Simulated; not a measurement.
# HfSi: computed property card

HfSi:
```
CELL_PARAMETERS angstrom
      3.25072     0.00000     0.00000
      0.00000     3.25072     0.00000
      0.00000     0.00000     3.25072
ATOMIC_POSITIONS crystal
  Hf 0.00000 0.00000 0.00000
  Si 0.50000 0.50000 0.50000
```

Space group Pm-3m (No. 221), CsCl type; conventional cell a = b = c = 3.2507 Å, α = β = γ = 90.00°.

Method: PBEsol (plane waves, PAW). Geometry: relaxed at this level of theory. Other levels are named where they apply.

### Cell and energy

```yaml
volume_per_atom: 17.18 Å³
density: 9.99 g/cm³
Formation energy from the elements (no fitted shifts): -31 kJ/mol of atoms
```

### Electronic structure

```yaml
electronic_character: metallic (no gap)
Density of states at the Fermi level: 1.2 states/eV per atom (mean over ±0.08 eV)
Gap with spin–orbit coupling: none (metallic)
```

### Mechanics

```yaml
Bulk modulus (Birch–Murnaghan fit): 134 GPa
Pressure derivative B′: 3.9
Elastic constants (relaxed ions, GPa): C11 = -48.4, C12 = 225, C44 = -109
mechanical_stability: unstable (C has a negative eigenvalue)
```

### Phonons

```yaml
highest_zone_centre_frequency: 6.72 THz
zone_centre_stability: no imaginary mode at Γ
```

The cell is a constructed one: a structure type filled with these elements; neither database checked (COD, Materials Project) lists it. COD files the formula under space group No. 62, so this cell is another polymorph or a model. Its standing as an ambient phase is unchecked. The cell was relaxed with PBEsol under the symmetry of its start. No spin polarisation was allowed. As this level gives no gap, shear constants depend on the k-mesh and smearing (Fermi–Dirac, 0.1 eV here). As this level gives no gap, phonon frequencies hold no LO–TO term and depend on the k-mesh and smearing (Fermi–Dirac, 0.1 eV here). The references are the lowest solids computed at this level, not always the standard phases. Spin–orbit coupling is left out wherever it is not named.

Potentials: the earlier of the program's two PAW sets. The files were generated under PBE; for other functionals the program regenerates the frozen cores, and for LDA and PBEsol the local potential too.
